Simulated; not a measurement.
Relaxed LiMgBN2 (space group I-4m2):

```
LiMgBN2
1.0
   -1.88481     1.88481     4.42999
    1.88481    -1.88481     4.42999
    1.88481     1.88481    -4.42999
Li Mg B N
1 1 1 2
Direct
  0.25000   0.75000   0.50000
  0.75000   0.25000   0.50000
  0.50000   0.50000   0.00000
  0.65085   0.65085   0.00000
  0.34915   0.34915   0.00000
```

Scan: atom 4 (N, nearest neighbour B at 1.337 Å; its periodic images, 3.77 Å or more away, move with it) is displaced along Cartesian x, direction (1.000, 0.000, 0.000) in Cartesian axes, by s. The other atoms stay.

Level of theory: r2SCAN (plane waves to 500 eV, PAW, scalar-relativistic). k mesh 10×10×10 (Γ-centred), Fermi-Dirac smearing 0.05 eV. F∥ is the force on the atom along that direction. LiMgBN2 was relaxed with its symmetry unable to fall. This structure of LiMgBN2 comes from the Materials Project and wasn't matched to a measured cell, so whether it has been observed is unchecked.

```tsv
s (Å)	F∥ (eV/Å)
-0.130	1.643
-0.104	1.292
-0.078	0.956
-0.052	0.631
-0.026	0.314
0.000	0.000
0.026	-0.314
0.052	-0.631
0.078	-0.956
0.104	-1.292
0.130	-1.643
```

Question: What is the force constant k = d²E/ds² of this move at s = 0?

Answer: about 12 eV/Å². The forces along the line at the two nearest points give (0.314 − (-0.314)) / (2·0.026) = 12.08 eV/Å²; the next pair corrects for the finite step.

(For displaced atoms, the force is minus the slope of the energy, and its curvature is a force constant, which sets phonon frequencies.)
